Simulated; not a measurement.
Input:

IrW:
```yaml
crystal:
  lattice:
    - [3.12156, 0.00000, 0.00000]
    - [0.00000, 3.12156, 0.00000]
    - [0.00000, 0.00000, 3.12156]
  atoms:
    - { symbol: Ir, position: [0.00000, 0.00000, 0.00000] }
    - { symbol: W, position: [0.50000, 0.50000, 0.50000] }
```

This is the PBEsol-relaxed structure.

Task: All from PBEsol (plane waves, PAW), unless another level is named. Estimate the formation energy from the elements (no fitted shifts).

Result: 0.41 eV/atom.

Task: Next, the density of states at the Fermi level?

Result: 1.7 states/eV per atom (mean over ±0.08 eV).

Task: What about the gap with spin–orbit coupling?

Result: none (metallic).

Space group Pm-3m (CsCl type). The start of the workflow was typed in or built on a structure type; neither database checked (COD, Materials Project) lists it. COD files the formula under space group No. 51, so this cell is another polymorph or a model. Whether it is the stable phase at ambient conditions was not checked. The cell was relaxed with PBEsol under the symmetry of its start. At this level the phase is dynamically unstable (imaginary phonons). No spin polarisation was allowed. Its formation energy is positive at this level, so the cell may be metastable or incomplete. The references are the lowest solids computed at this level, not always the standard phases. Spin–orbit coupling is left out wherever it is not named.

Potentials: the earlier of the program's two PAW sets. The files were generated under PBE; for other functionals the program regenerates the frozen cores, and for LDA and PBEsol the local potential too.
